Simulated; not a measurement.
Given:

AlGa3N4:
Space group P3m1 (No. 156); a = b = 3.165 Å, c = 10.283 Å, α = β = 90.00°, γ = 120.00°

```tsv
atom	site	symmetry	x	y	z
Ga	1c	3m.	0.6667	0.3333	0.0029
N	1c	3m.	0.6667	0.3333	0.1929
Ga	1a	3m.	0.0000	0.0000	0.2555
N	1a	3m.	0.0000	0.0000	0.4456
Ga	1c	3m.	0.6667	0.3333	0.5085
N	1c	3m.	0.6667	0.3333	0.6991
Al	1a	3m.	0.0000	0.0000	0.7549
N	1a	3m.	0.0000	0.0000	0.9393
```

This is the PBEsol-relaxed structure.

Question: All from the unnamed program at the PBEsol level (PAW), unless another level is named. Estimate the static dielectric constant ε0 (ions relaxed, cell fixed).

Answer: 9.58 (xx = yy), 10.7 (zz).

Question: What about the Born charges (a third of the trace)?

Answer: Ga +2.58 to +2.68, N -2.71 to -2.60, Al +2.67 e.

Question: Predict the electronic dielectric constant ε∞ (DFPT).

Answer: 5.45 (xx = yy), 5.62 (zz).

The start of the workflow was typed in or built on a structure type; neither database checked (COD, Materials Project) lists it. Whether it is the stable phase at ambient conditions was not checked. The cell was relaxed with PBEsol under the symmetry of its start; whether a distortion lowers the energy is not shown. Spin–orbit coupling is left out wherever it is not named.

Potentials: the earlier of the program's two PAW sets. The files were generated under PBE; for other functionals the program regenerates the frozen cores, and for LDA and PBEsol the local potential too.
